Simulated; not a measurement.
Clean, relaxed (001) surface of Ta₂C, space group P-3m1 (No. 164) (top face towards +c; atoms held fixed, by place in the list: 1, 2, 3):

```xyz
6
Lattice="3.1223 0.0000 0.0000 -1.5611 2.7040 0.0000 0.0000 0.0000 24.4683" Properties=species:S:1:pos:R:3 pbc="T T T"
Ta    1.5611    0.9013    8.5000
C     0.0000    0.0000    9.7537
Ta    0.0000    1.8026   11.0073
Ta    1.5611    0.9013   13.5059
C     0.0000    0.0000   14.7499
Ta    0.0000    1.8026   15.9621
```

All numbers below come from an electronic-structure code, DFT PBE, scalar-relativistic, plane waves, PAW. Settings: cutoff 420 eV, Γ-centred mesh 9×9×1 on the computed 6-atom cell, Gaussian smearing of 0.10 eV; no spin polarisation. The cell repeats along c with a dipole correction in the vacuum.

E_ads counts from the clean slab and the free adsorbate (spin-polarised where it has unpaired electrons); negative means bound. With the adsorbate the cell is lengthened along c to keep the vacuum.

Problem. B (atom) is put at the hollow (Ta-Ta-Ta) at (0.67, 0.33) site, one adsorbate per 8.4 Å². What structure does it relax to?

Solution. E_ads = -5.00 eV. Contacts: B–Ta 2.29 Å.

```xyz
7
Lattice="3.1223 0.0000 0.0000 -1.5611 2.7040 0.0000 0.0000 0.0000 26.4683" Properties=species:S:1:pos:R:3 pbc="T T T"
Ta    1.5611    0.9013    8.5000
C     0.0000    0.0000    9.7537
Ta    0.0000    1.8026   11.0073
Ta    1.5611    0.9013   13.4609
C     0.0000    0.0000   14.6944
Ta    0.0000    1.8026   16.0085
B     1.5611    0.9013   17.4262
```

Each end is the local minimum or symmetric point that its start leads to. The slab is only 7.5 Å thick, so the energies aren't converged with thickness.

The adsorbed runs have no spin polarisation, so weakly bound open-shell ends lie too high.

Wall time of the runs, where recorded: PBE relaxation (4 runs, 6 to 7 atoms), 23 s to 5.6 min each on one thread; PBE cell relaxation (3 atoms), 67 s on one thread; PBE single point, 2.4 min on 4 threads. They ran on various Arm Neoverse and Intel Xeon processors (where recorded). Launch command of the longest: `dft run input.yaml --threads 1 --pin off --max-ram 2560MiB --backend cpu --events-out ev --progress --plain --runs-dir out`. Each time covers all that its run computed. Some hosts were shared with other jobs. The program was a development build.
